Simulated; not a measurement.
Ta₂N:
```
Ta2N
1.0
    5.26420     0.00000     0.00000
   -2.63210     4.55893     0.00000
    0.00000     0.00000     4.91126
Ta N
6 3
Direct
  0.66704   0.66704   0.75262
  0.33296   0.33296   0.24738
  0.33296   0.00000   0.75262
  0.66704   0.00000   0.24738
  0.00000   0.33296   0.75262
  0.00000   0.66704   0.24738
  0.66667   0.33333   0.50000
  0.33333   0.66667   0.50000
  0.00000   0.00000   0.00000
```

Relaxed with PBEsol. Special points in fractions of this cell's reciprocal vectors: Γ (0.000, 0.000, 0.000); M (0.500, 0.000, 0.000); K (0.333, 0.333, 0.000); A (0.000, 0.000, 0.500); L (0.500, 0.000, 0.500); H (0.333, 0.333, 0.500); H2 (0.333, 0.333, -0.500).

List the band energies nearest the Fermi level at these points for the unnamed program at the PBEsol with spin–orbit coupling level (PAW).

In eV from the Fermi level; about four levels below and three above (degenerate sets whole), none deeper than 8.9 eV; points with the same levels are listed once.

```tsv
k	below	above
Γ	-0.37 -0.37 -0.37 -0.37 -0.28 -0.28	0.16 0.16 0.69 0.69
M	-1.99 -1.99 -1.42 -1.42	0.39 0.39 0.58 0.58
K	-1.87 -1.87 -1.58 -1.58	0.73 0.73 0.76 0.76
A	-1.29 -1.29 -0.95 -0.95	0.66 0.66 0.67 0.67
L	-0.74 -0.74 -0.07 -0.07	0.11 0.11 0.21 0.21
H	-0.54 -0.54 -0.40 -0.40	0.79 0.79 0.93 0.93
```

Space group P-31m. The first step of the workflow began from a Materials Project structure, measured or hypothetical; the Crystallography Open Database copy checked does not list it. Its standing as an ambient phase is unchecked. The cell was relaxed with PBEsol under the symmetry of its start; its stability against distortions is not shown here. The run is not spin-polarised. With an odd number of electrons in the cell and no spin polarisation, the count alone makes it a metal.

Potentials: the earlier of the program's two PAW sets. The files were generated under PBE; for other functionals the program regenerates the frozen cores, and for LDA and PBEsol the local potential too.
